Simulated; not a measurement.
A distorted cell of TaC (rock salt):

```xyz
4
Lattice="0.0000 4.4759 4.4759 2.2379 2.2379 4.4759 2.2379 2.2379 0.0000" Properties=species:S:1:pos:R:3 pbc="T T T"
C      0.0000     0.0000     0.0667
C      2.2379     4.4759     6.6471
Ta     2.2379     6.7138     6.7126
Ta     2.2379     4.4759     4.4770
```

These are PBE (plane waves to 420 eV, PAW, scalar-relativistic) values and carry that method's errors. k mesh 18×18×18 (Γ-centred), Fermi-Dirac smearing 0.05 eV. Compression counts positive. With partly filled bands, energies and forces of such displacements shift with the k mesh and the smearing. Spin-orbit coupling is left out, though Ta is heavy. TaC is run without spin polarisation. TaC was relaxed with its symmetry unable to fall.

Predict the force on every atom, in eV/Å.


```json
[
 {"atom": "C1", "Fx": "0.000", "Fy": "0.000", "Fz": "-1.095"},
 {"atom": "C2", "Fx": "0.000", "Fy": "0.000", "Fz": "1.095"},
 {"atom": "Ta3", "Fx": "0.000", "Fy": "0.000", "Fz": "0.309"},
 {"atom": "Ta4", "Fx": "0.000", "Fy": "0.000", "Fz": "-0.309"}
]
```

What is the stress tensor (GPa)?


```
    0.0      0.0      0.0
    0.0      0.0      0.0
    0.0      0.0      1.9
```
The pressure, a third of the trace, is 0.6 GPa.

(A displaced cell: forces are minus the slopes of the energy, force constants its curvatures, and phonons follow from these.)
